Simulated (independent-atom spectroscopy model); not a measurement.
**X-ray reflectivity of SiO₂ / In₂O₃ / SrTiO₃**

Simulated: specular X-ray reflectivity by Parratt recursion with Névot-Croce roughness and Henke factors; no beam divergence or background; θ is the grazing angle of incidence, not 2θ. Photon energy 8047.8 eV; layers from the top.

```
 layer  density (g/cm³)  thickness (nm)  roughness of its top (nm)
  SiO₂              1.9            4.13                       0.52
 In₂O₃             7.08            5.28                       0.88
SrTiO₃             5.12       substrate                       0.57
```

(θ (°), log₁₀ R): (0.100, -0.01), (0.150, -0.02), (0.200, -0.03), (0.250, -0.06), (0.300, -0.12), (0.350, -0.59), (0.400, -0.97), (0.450, -1.33), (0.500, -1.69), (0.550, -2.03), (0.600, -2.33), (0.650, -2.55), (0.700, -2.72), (0.750, -2.89), (0.800, -3.08), (0.850, -3.31), (0.900, -3.55), (0.950, -3.73), (1.000, -3.76), (1.050, -3.70), (1.100, -3.66), (1.150, -3.67), (1.200, -3.73), (1.250, -3.86), (1.300, -4.05), (1.350, -4.32), (1.400, -4.71), (1.450, -5.32), (1.500, -6.66), (1.550, -6.05), (1.600, -5.54), (1.650, -5.40), (1.700, -5.44), (1.750, -5.62), (1.800, -5.97), (1.850, -6.58), (1.900, -6.74), (1.950, -6.21), (2.000, -5.93), (2.050, -5.80), (2.100, -5.79), (2.150, -5.86), (2.200, -6.02), (2.250, -6.27), (2.300, -6.65), (2.350, -7.21), (2.400, -7.60), (2.450, -7.22), (2.500, -6.96), (2.550, -6.87), (2.600, -6.89), (2.650, -7.01), (2.700, -7.24), (2.750, -7.59), (2.800, -8.10), (2.850, -8.45), (2.900, -8.13), (2.950, -7.88), (3.000, -7.77), (3.050, -7.78)

The reflectivity stays below one half from 0.35° on. Away from its ends the grid shows 5 minima deeper than 0.02 in log₁₀ R, and log₁₀ R is -7.8 at 3.05°.
